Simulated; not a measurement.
Input:

Input:
```yaml
crystal:
  lattice:
    - [3.8164754278, 0.0, 0.0]
    - [-1.9082377139, 3.3051646734, 0.0]
    - [0.0, 0.0, 18.2160793465]
  atoms:
    - { symbol: Ga, position: [0.3333333333, 0.6666666667, 0.1822356579] }
    - { symbol: Ga, position: [0.6666666667, 0.3333333333, 0.8177643421] }
    - { symbol: Ga, position: [0.6666666667, 0.3333333333, 0.6822356579] }
    - { symbol: Ga, position: [0.3333333333, 0.6666666667, 0.3177643421] }
    - { symbol: Se, position: [0.3333333333, 0.6666666667, 0.6179557414] }
    - { symbol: Se, position: [0.6666666667, 0.3333333333, 0.3820442586] }
    - { symbol: Se, position: [0.6666666667, 0.3333333333, 0.1179557414] }
    - { symbol: Se, position: [0.3333333333, 0.6666666667, 0.8820442586] }
kpoints:
  mp_grid: { grid: [8, 8, 2] }
basis: { xc_grid: 2 }
hamiltonian:
  xc: pbe
  pseudopotentials: { kind: paw }
scf:
  occupations: { method: gaussian, width: 0.01 }
relax:
  f_tol: 0.01
  max_steps: 60
  cell: { stress_tol: 0.008 }
output: { eigenvalues: true }
```

Output (shortened):

```
Pseudopotential: Ga, paw, valence charge 13
Pseudopotential: Se, paw, valence charge 16
Functional definition: PBE
Crystal: 8 atoms, lattice volume = 229.779 Å³
Basis set: ecut = 420 eV, 4453 PW (Γ), exchange–correlation on 54×54×250 points (8 copies of the dense FFT grid, shifted against one another)
Bands: 70, of which v1, the nominal top of the filled ones, is band 58 counted from 1 (57 counted from 0)
Symmetry: 24 space group operations
Space group: P63/mmc (ITA 194), of the structure as read, at distance tolerance 6.1e-5 Å
k-points: 20 of 128
SCF iter   1: F=—  HF=-37013.155768 eV  |F-HF|=—  |Δ(HF+E_count)|=         —  Δρ=1.69e-3  dr2=5.84e-3  ethr=1.77e-3  ⟨swp⟩=6.3  Hψ=4998  notcnv=0  defer=1
preconditioner: auto → Resta (q_TF=auto, 2.435 Å⁻¹)
SCF iter   2: F=—  HF=-37013.152032 eV  |F-HF|=—  |Δ(HF+E_count)|=   3.74e-3  Δρ=9.93e-4  dr2=1.82e-3  ethr=5.03e-6  ⟨swp⟩=2.0  Hψ=2469  notcnv=0  defer=152
SCF iter   3: F=—  HF=-37013.152006 eV  |F-HF|=—  |Δ(HF+E_count)|=   2.62e-5  Δρ=4.15e-4  dr2=3.52e-4  ethr=1.57e-6  ⟨swp⟩=2.0  Hψ=2096  notcnv=0  defer=152
SCF iter   4: F=—  HF=-37013.152076 eV  |F-HF|=—  |Δ(HF+E_count)|=   6.96e-5  Δρ=1.36e-4  dr2=2.91e-5  ethr=3.04e-7  ⟨swp⟩=2.0  Hψ=2082  notcnv=0  defer=152
SCF iter   5: F=—  HF=-37013.152056 eV  |F-HF|=—  |Δ(HF+E_count)|=   1.97e-5  Δρ=4.86e-5  dr2=5.69e-6  ethr=2.51e-8  ⟨swp⟩=2.0  Hψ=2008  notcnv=0  defer=152
SCF iter   6: F=—  HF=-37013.152061 eV  |F-HF|=—  |Δ(HF+E_count)|=   4.91e-6  Δρ=1.46e-5  dr2=9.49e-7  ethr=4.90e-9  ⟨swp⟩=2.0  Hψ=2008  notcnv=0  defer=152
SCF iter   7: F=-37013.152061 eV  HF=-37013.152061 eV  |F-HF|=2.90e-8  |Δ(HF+E_count)|=   4.10e-7  Δρ=6.09e-6  dr2=5.40e-8  ethr=8.62e-11  ⟨swp⟩=7.7  Hψ=7129  notcnv=0
SCF 1 converged in 7 iterations: F = -37013.152061 eV  dr2 = 5.40e-8
relax step   1: F+E_penalty+E_count = -37013.15206115 eV  Δ(F+E_penalty+E_count) = +0.000e0 eV  max|allowed force component| = 8.808e-4 eV/Å  Δτ_max = 0.0000 Å  P = -0.009 GPa  Ω = 229.779 Å³  (7 SCF iters, dr2 threshold 1.00e-7 eV, accepted)
Crystal: 8 atoms, lattice volume = 229.656 Å³
iter 1 solved again at ethr=3.12e-8 eV; its pass at ethr=3.10e-3 eV (dr2=3.62e-5 eV) is discarded
SCF iter   1: F=—  HF=-37013.152113 eV  |F-HF|=—  |Δ(HF+E_count)|=         —  Δρ=7.03e-5  dr2=3.59e-5  ethr=3.12e-8  ⟨swp⟩=2.4  Hψ=4886  notcnv=0
preconditioner: auto → Resta (q_TF=auto, 2.435 Å⁻¹)
SCF iter   2: F=—  HF=-37013.152099 eV  |F-HF|=—  |Δ(HF+E_count)|=   1.39e-5  Δρ=2.86e-5  dr2=2.21e-6  ethr=3.10e-8  ⟨swp⟩=2.0  Hψ=1588  notcnv=0
SCF iter   3: F=—  HF=-37013.152082 eV  |F-HF|=—  |Δ(HF+E_count)|=   1.75e-5  Δρ=1.28e-5  dr2=4.98e-7  ethr=1.91e-9  ⟨swp⟩=3.0  Hψ=2422  notcnv=0
SCF iter   4: F=—  HF=-37013.152082 eV  |F-HF|=—  |Δ(HF+E_count)|=   4.66e-8  Δρ=4.84e-6  dr2=7.06e-8  ethr=4.29e-10  ⟨swp⟩=2.0  Hψ=2160  notcnv=0
SCF iter   5: F=—  HF=-37013.152082 eV  |F-HF|=—  |Δ(HF+E_count)|=   1.09e-8  Δρ=1.91e-6  dr2=1.35e-8  ethr=6.09e-11  ⟨swp⟩=2.0  Hψ=2160  notcnv=0
SCF iter   6: F=—  HF=-37013.152082 eV  |F-HF|=—  |Δ(HF+E_count)|=   1.60e-9  Δρ=5.79e-7  dr2=1.50e-9  ethr=1.16e-11  ⟨swp⟩=2.0  Hψ=2160  notcnv=0
SCF iter   7: F=-37013.152082 eV  HF=-37013.152082 eV  |F-HF|=6.26e-10  |Δ(HF+E_count)|=   1.16e-9  Δρ=3.10e-7  dr2=2.86e-10  ethr=1.00e-12  ⟨swp⟩=4.0  Hψ=4960  notcnv=0
SCF 2 converged in 7 iterations: F = -37013.152082 eV  dr2 = 2.86e-10
relax step   2: F+E_penalty+E_count = -37013.15208185 eV  Δ(F+E_penalty+E_count) = -2.070e-5 eV  max|allowed force component| = 2.549e-3 eV/Å  Δτ_max = 0.0009 Å  P = -0.001 GPa  Ω = 229.656 Å³  energy of the carried Pulay correction = +1.872e-5 eV  (7 SCF …
Crystal: 8 atoms, lattice volume = 229.699 Å³
iter 1 solved again at ethr=6.37e-9 eV; its pass at ethr=3.10e-3 eV (dr2=7.39e-6 eV) is discarded
SCF iter   1: F=—  HF=-37013.152086 eV  |F-HF|=—  |Δ(HF+E_count)|=         —  Δρ=3.75e-5  dr2=7.33e-6  ethr=6.37e-9  ⟨swp⟩=2.8  Hψ=5057  notcnv=0
preconditioner: auto → Resta (q_TF=auto, 2.435 Å⁻¹)
SCF iter   2: F=—  HF=-37013.152078 eV  |F-HF|=—  |Δ(HF+E_count)|=   7.89e-6  Δρ=1.57e-5  dr2=6.07e-7  ethr=6.32e-9  ⟨swp⟩=2.0  Hψ=1597  notcnv=0
SCF iter   3: F=—  HF=-37013.152078 eV  |F-HF|=—  |Δ(HF+E_count)|=   1.56e-7  Δρ=6.38e-6  dr2=1.16e-7  ethr=5.23e-10  ⟨swp⟩=2.9  Hψ=2489  notcnv=0
SCF iter   4: F=—  HF=-37013.152078 eV  |F-HF|=—  |Δ(HF+E_count)|=   9.84e-9  Δρ=2.37e-6  dr2=1.75e-8  ethr=1.00e-10  ⟨swp⟩=2.0  Hψ=2164  notcnv=0
SCF iter   5: F=—  HF=-37013.152078 eV  |F-HF|=—  |Δ(HF+E_count)|=   1.83e-9  Δρ=9.99e-7  dr2=3.51e-9  ethr=1.51e-11  ⟨swp⟩=2.0  Hψ=2160  notcnv=0
SCF iter   6: F=—  HF=-37013.152078 eV  |F-HF|=—  |Δ(HF+E_count)|=  1.38e-10  Δρ=3.01e-7  dr2=4.03e-10  ethr=3.02e-12  ⟨swp⟩=2.0  Hψ=2160  notcnv=0
SCF iter   7: F=-37013.152078 eV  HF=-37013.152078 eV  |F-HF|=1.31e-10  |Δ(HF+E_count)|=  2.98e-10  Δρ=1.55e-7  dr2=7.40e-11  ethr=1.00e-12  ⟨swp⟩=4.0  Hψ=4960  notcnv=0
SCF 3 converged in 7 iterations: F = -37013.152078 eV  dr2 = 7.40e-11
relax step   3: F+E_penalty+E_count = -37013.15207831 eV  Δ(F+E_penalty+E_count) = +3.545e-6 eV  max|allowed force component| = 8.426e-5 eV/Å  Δτ_max = 0.0005 Å  P = +0.001 GPa  Ω = 229.699 Å³  energy of the carried Pulay correction = +1.221e-5 eV  (7 SCF …
Crystal: 8 atoms, lattice volume = 229.699 Å³
iter 1 solved again at ethr=3.09e-7 eV; its pass at ethr=3.10e-3 eV (dr2=3.58e-4 eV) is discarded
SCF iter   1: F=—  HF=-37013.152089 eV  |F-HF|=—  |Δ(HF+E_count)|=         —  Δρ=2.82e-6  dr2=8.71e-9  ethr=3.09e-7  ⟨swp⟩=3.5  Hψ=8098  notcnv=0
preconditioner: auto → Resta (q_TF=auto, 2.435 Å⁻¹)
SCF iter   2: F=—  HF=-37013.152061 eV  |F-HF|=—  |Δ(HF+E_count)|=   2.88e-5  Δρ=1.57e-6  dr2=2.65e-9  ethr=7.51e-12  ⟨swp⟩=3.2  Hψ=3604  notcnv=0
SCF iter   3: F=—  HF=-37013.152061 eV  |F-HF|=—  |Δ(HF+E_count)|=   3.11e-9  Δρ=6.47e-7  dr2=4.29e-10  ethr=2.28e-12  ⟨swp⟩=2.0  Hψ=1947  notcnv=0
SCF iter   4: F=—  HF=-37013.152061 eV  |F-HF|=—  |Δ(HF+E_count)|=  3.64e-10  Δρ=1.07e-7  dr2=2.24e-11  ethr=1.00e-12  ⟨swp⟩=2.0  Hψ=1897  notcnv=0
SCF iter   5: F=—  HF=-37013.152061 eV  |F-HF|=—  |Δ(HF+E_count)|=  7.28e-12  Δρ=4.14e-8  dr2=4.04e-12  ethr=1.00e-12  ⟨swp⟩=1.0  Hψ=1400  notcnv=0
SCF iter   6: F=-37013.152061 eV  HF=-37013.152061 eV  |F-HF|=2.18e-11  |Δ(HF+E_count)|=  2.18e-11  Δρ=1.19e-8  dr2=4.17e-13  ethr=1.00e-12  ⟨swp⟩=5.0  Hψ=5265  notcnv=0
SCF 4 converged in 6 iterations: F = -37013.152061 eV  dr2 = 4.17e-13
relax step   4: F+E_penalty+E_count = -37013.15206055 eV  Δ(F+E_penalty+E_count) = +1.775e-5 eV  max|allowed force component| = 8.579e-5 eV/Å  Δτ_max = 0.0000 Å  P = +0.001 GPa  Ω = 229.699 Å³  stress off target by 7.02e-4 GPa  SCF on the basis re-selected at …
basis re-selected at this cell: Δ(F+E_penalty+E_count) = +1.775e-5 eV, ΔP = +0.000 GPa vs the last step
the relaxation is at rest under the 24 symmetry operations that the run kept from its start: a minimum is not shown …
SCF converged after 6 iterations
Stability not checked: this state was not tested for a lower state beside it, because too few of the mixer's solves of this state at the end of the SCF gave a …
Free energy (F): -37013.152061 eV
Harris-Foulkes:  -37013.152061 eV  (|F-HF|=2.18e-11)
Internal energy: -37013.152061 eV  (E = F + TS)
E sigma→0 (E₀):  -37013.152061 eV
Fermi energy:    5.696733 eV
--- Per-component energies (eV) ---
  E_band       = -2067.129332
  E_kinetic    = 932.315962
  E_local      = -22003.838445  (includes V_loc(G=0)·N_el)
  E_nonlocal   = -684.201723
  E_hartree    = 10539.417158
  E_xc         = -690.811867
  E_vxc        = -621.183500  (∫ρ·V_xc dr)
  E_paw        = -15600.411223  (= ΣΔE_a)
  E_vpaw       = -769.053234  (= ΣTr[D̂ρ^β])
  E_aug_tail   = -0.002774  (compensation charges beyond the density's cutoff)
  E_ewald      = -9505.619148
  E_smearing   =  0.000000  (= −TS)
  E_closure    =  0.000000  (closes the sum)
  Σ components = -37013.152061   (vs F -37013.152061, Δ=0.00e0)
  [band-id]    e_kinetic+e_local+e_nonlocal+2·e_hartree+e_vxc+e_vpaw+e_augmentation_tail = -2067.129398   (vs E_band -2067.129332, Δ=-6.63e-5)
--- Forces (eV/Å), atoms counted from 1 ---
  atom   1  Ga     0.00000000     0.00000000     0.00008579
  atom   2  Ga     0.00000000     0.00000000    -0.00008579
  atom   3  Ga     0.00000000     0.00000000     0.00008579
  atom   4  Ga     0.00000000     0.00000000    -0.00008579
  atom   5  Se     0.00000000     0.00000000    -0.00007401
  atom   6  Se     0.00000000     0.00000000     0.00007401
  atom   7  Se     0.00000000     0.00000000    -0.00007401
  atom   8  Se     0.00000000     0.00000000     0.00007401
  max |Σ_I F_I| component: 4.63e-18 eV/Å
--- Stress (GPa, compression-positive) ---
        0.000507       0.000000       0.000000
        0.000000       0.000507       0.000000
        0.000000       0.000000       0.000702
  P = ⅓ Tr σ = 0.0006 GPa (0.006 kbar)
--- Band table (eV; the first three rows and the last of 20) ---
  k-point 0: bands = ["-42.1521", "-42.1521", "-42.1521", "-42.1521", "-42.1521", "-42.1521", "-42.1521", "-42.1521", "-42.1079", "-42.1079", "-42.1079", "-42.1079", "-42.1079", "-42.1079", "-42.1079", "-42.1079", "-42.0923", "-42.0923", "-42.0923", …
  k-point 1: bands = ["-42.1521", "-42.1521", "-42.1521", "-42.1521", "-42.1521", "-42.1521", "-42.1521", "-42.1521", "-42.1079", "-42.1079", "-42.1079", "-42.1079", "-42.1079", "-42.1079", "-42.1079", "-42.1079", "-42.0923", "-42.0923", "-42.0923", …
  k-point 2: bands = ["-42.1520", "-42.1520", "-42.1520", "-42.1520", "-42.1520", "-42.1520", "-42.1520", "-42.1520", "-42.1079", "-42.1079", "-42.1079", "-42.1079", "-42.1079", "-42.1079", "-42.1079", "-42.1079", "-42.0923", "-42.0923", "-42.0923", …
  k-point 19: bands = ["-42.1518", "-42.1518", "-42.1518", "-42.1518", "-42.1516", "-42.1516", "-42.1516", "-42.1516", "-42.1080", "-42.1080", "-42.1080", "-42.1080", "-42.1080", "-42.1080", "-42.1080", "-42.1080", "-42.0920", "-42.0920", "-42.0920", …
--- Relaxed structure (3 steps of the walk, 3 accepted, 1 SCFs on fresh bases) ---
  F+E_penalty+E_count = -37013.15206055 eV   max|allowed force component| = 8.579e-5 eV/Å   (the final SCF, on the basis selected at the relaxed cell)
  cell:  # Å, volume = 229.6989 Å³
    - [3.8157540142166204, 0.0, 0.0]
    - [-1.9078770071083102, 3.3045399109040416, 0.0]
    - [0.0, 0.0, 18.216605469854017]
  atoms:
    - { symbol: Ga, position: [0.3333333333333333, 0.6666666666666666, 0.18223725134097096] }
    - { symbol: Ga, position: [0.6666666666666666, 0.3333333333333333, 0.817762748659029] }
    - { symbol: Ga, position: [0.6666666666666666, 0.3333333333333333, 0.682237251340971] }
    - { symbol: Ga, position: [0.3333333333333333, 0.6666666666666666, 0.3177627486590291] }
    - { symbol: Se, position: [0.3333333333333333, 0.6666666666666666, 0.6179356663390966] }
    - { symbol: Se, position: [0.6666666666666666, 0.3333333333333333, 0.38206433366090353] }
    - { symbol: Se, position: [0.6666666666666666, 0.3333333333333333, 0.11793566633909652] }
    - { symbol: Se, position: [0.3333333333333333, 0.6666666666666666, 0.8820643336609035] }
```

Cost: about 60 core-seconds (a rough figure) on shared cores.

Space group P6_3/mmc. Symmetry was held in the PBE relaxation. A crystal of weakly bound layers computed without a dispersion correction: the cell and the soft elastic constants depend strongly on that. Spin–orbit coupling is left out wherever it is not named.

Potentials: the later of the program's two PAW sets.

The program is a plane-wave DFT code.
